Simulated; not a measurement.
NaBr (rock salt, Fm-3m) under volume change, HSE06 (plane waves, PAW), scaled uniformly.

```
V (Å³/atom)  E − E(relaxed) (meV/atom)  P (GPa)  gap on the k-mesh (eV)
-----------  -------------------------  -------  ----------------------
24.447                            16.9     2.42                    5.66
25.253                             7.1     1.48                    5.55
26.059                             1.7     0.69                    5.44
26.865                             0.0     0.02                    5.34
27.671                             1.4    -0.55                    5.25
28.477                             5.4    -1.02                    5.17
29.283                            11.5    -1.43                    5.09
```

What does a third-order Birch–Murnaghan fit give for V₀, B₀ and B′?

V₀ = 26.89 Å³/atom, B₀ = 20.4 GPa, B′ = 4.7.

How does the gap respond to pressure near equilibrium?

dE_g/d ln V ≈ -3.2 eV, so dE_g/dP = −(dE_g/d ln V)/B₀ ≈ 160 meV/GPa (for the gap sampled on this mesh).

The HSE06 relaxation kept the symmetry of its start. Scalar-relativistic: spin–orbit coupling is off unless named, which matters more the heavier the elements.

Potentials: the later of the program's two PAW sets.
